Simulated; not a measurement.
Values for one crystal, relaxed and computed with LDA (plane waves, PAW); other levels are named.

Volume per atom: 9.77 Å³
Electronic character: metallic (no gap)
Hill bulk and shear moduli: 317 and 120 GPa
Pressure derivative B′: 4.4
Highest zone-centre frequency: 17.73 THz
Mechanical stability: stable (all eigenvalues of C positive)
Density of states at the Fermi level: 0.14 states/eV per atom (mean over ±0.08 eV)

**Question.** Pick the material that matches.
(A) BW2, I4/mcm (B on 4a, W on 8h)
(B) AlBW, Cmcm (Al on 4c, B on 4c, W on 4c)
(C) BRh, NiAs type
(D) BC5, I-4m2 (B on 2c, C on 4e, C on 2b, C on 4f)

**Answer.** C, BRh, NiAs type

Space group P6_3/mmc (NiAs type). The first step of the workflow began from a Materials Project structure, measured or hypothetical; the Crystallography Open Database copy checked does not list it. Whether it is the stable phase at ambient conditions was not checked. The cell was relaxed with LDA under the symmetry of its start; its stability against distortions is not shown here. No spin polarisation was allowed. As this level gives no gap, shear constants depend on the k-mesh and smearing (Fermi–Dirac, 0.1 eV here). As this level gives no gap, phonon frequencies hold no LO–TO term and depend on the k-mesh and smearing (Fermi–Dirac, 0.1 eV here). Scalar-relativistic: spin–orbit coupling is off unless named, which matters more the heavier the elements.

Potentials: the later of the program's two PAW sets.
